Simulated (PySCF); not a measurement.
A molecule has these computed properties:

```
Item                                                                                                  Value
-----------------------------------------------------------------------------------------------  ----------
dipole moment (PBE/def2-TZVPD, PySCF; gas phase, geometry PBE0-D3(BJ)/def2-SVP)                      2.03 D
dipole moment (r2SCAN/def2-TZVPD, PySCF; gas phase, geometry PBE0-D3(BJ)/def2-SVP)                   2.06 D
mean static polarisability (r2SCAN/def2-TZVPD, PySCF; gas phase, geometry PBE0-D3(BJ)/def2-SVP)  70.7 bohr³
mean static polarisability (PBE/def2-TZVPD, PySCF; gas phase, geometry PBE0-D3(BJ)/def2-SVP)     73.6 bohr³
dipole moment (PBE0/def2-TZVPD, PySCF; gas phase, geometry PBE0-D3(BJ)/def2-SVP)                     2.10 D
mean static polarisability (PBE0/def2-TZVPD, PySCF; gas phase, geometry PBE0-D3(BJ)/def2-SVP)    70.3 bohr³
```

### Question
Which substance is it?
A) CF2I (SMILES F[C](F)I, multiplicity 2)
B) BrSi (SMILES [Si]Br, multiplicity 2)
C) H3Si2 (SMILES [Si][SiH3], multiplicity 2)
D) CH3Cl2Si (SMILES C[Si](Cl)Cl, multiplicity 2)

### Answer
D, CH3Cl2Si (SMILES C[Si](Cl)Cl, multiplicity 2). The others differ: BrSi (SMILES [Si]Br, multiplicity 2) has dipole moment 0.58 D (PBE/def2-TZVPD, PySCF; gas phase, geometry PBE0-D3(BJ)/def2-TZVP) and dipole moment 0.77 D (PBE0/def2-TZVPD, PySCF; gas phase, geometry PBE0-D3(BJ)/def2-TZVP); H3Si2 (SMILES [Si][SiH3], multiplicity 2) has dipole moment 0.21 D (r2SCAN/def2-TZVPD, PySCF; gas phase, geometry B3LYP-D3(BJ)/def2-TZVP) and dipole moment 0.25 D (PBE/def2-TZVPD, PySCF; gas phase, geometry B3LYP-D3(BJ)/def2-TZVP); CF2I (SMILES F[C](F)I, multiplicity 2) has dipole moment 0.25 D (PBE/def2-TZVPD, PySCF; gas phase, geometry B3LYP-D3(BJ)/def2-SVP) and dipole moment 0.40 D (PBE0/def2-TZVPD, PySCF; gas phase, geometry B3LYP-D3(BJ)/def2-SVP).
